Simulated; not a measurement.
AlRh (CsCl type), relaxed and computed with several functionals (plane waves, PAW).

```tsv
functional	a (Å)	ΔH_f (eV/atom)	B₀ by P(V) fit (GPa)	K_Hill (GPa)	G_Hill (GPa)	highest Γ mode, no LO–TO term (cm⁻¹)	Θ_D (K)
r²SCAN	…	…	…	…	…	…	…
PBEsol	2.972	-1.09	212	212	104	289	502
LDA	2.948	-1.12	225	225	108	293	510
```

Question: Some entries are withheld; supply them.

Answer: 
- r²SCAN, a (Å): 2.977
- r²SCAN, ΔH_f (eV/atom): -1.17
- r²SCAN, B₀ by P(V) fit (GPa): 215
- r²SCAN, K_Hill (GPa): 215
- r²SCAN, G_Hill (GPa): 111
- r²SCAN, highest Γ mode, no LO–TO term (cm⁻¹): 290
- r²SCAN, Θ_D (K): 517

Standing as an ambient phase not checked: AlRh, CsCl type. All cells were relaxed under the symmetry of their starts (and spin orders); stability against distortions was not tested throughout. Named crystals with no word on spin ran without spin polarisation. Scalar-relativistic: spin–orbit coupling is off unless named, which matters more the heavier the elements.

Potentials: the earlier of the program's two PAW sets. The files were generated under PBE; for other functionals the program regenerates the frozen cores, and for LDA and PBEsol the local potential too.

The program is a plane-wave DFT code.

Formation energies count from the lowest solids of the elements computed at the same level, not from gases.
